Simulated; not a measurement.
Given:

TaAs2:
Space group C2/m (No. 12); a = 9.435 Å, b = 3.420 Å, c = 7.838 Å, α = 90.00°, β = 119.70°, γ = 90.00°

```
atom  site  symmetry       x       y       z
----  ----  --------  ------  ------  ------
Ta      4i         m  0.1570  0.0000  0.1955
As      4i         m  0.1404  0.0000  0.5276
As      4i         m  0.4055  0.0000  0.1074
```
(The calculation used a cell of 6 atoms; values per cell refer to that cell.)

This is the PBE-relaxed structure.

**Question.** All from DFT-PBE with PAW potentials, unless another level is named. Predict the electronic character.

**Answer.** metallic (no gap).

**Question.** Next, the density of states at the Fermi level?

**Answer.** 0.07 states/eV per atom (mean over ±0.08 eV).

**Question.** Predict the formation energy from the elements (no fitted shifts).

**Answer.** -0.47 eV/atom.

The first step of the workflow began from a Materials Project structure, measured or hypothetical; the Crystallography Open Database copy checked does not list it. Its standing as an ambient phase is unchecked. The PBE relaxation kept the symmetry of its start; its stability against distortions is not shown here. The run is not spin-polarised. The references are the lowest solids computed at this level, not always the standard phases. Spin–orbit coupling is left out wherever it is not named.

Potentials: the later of the program's two PAW sets.
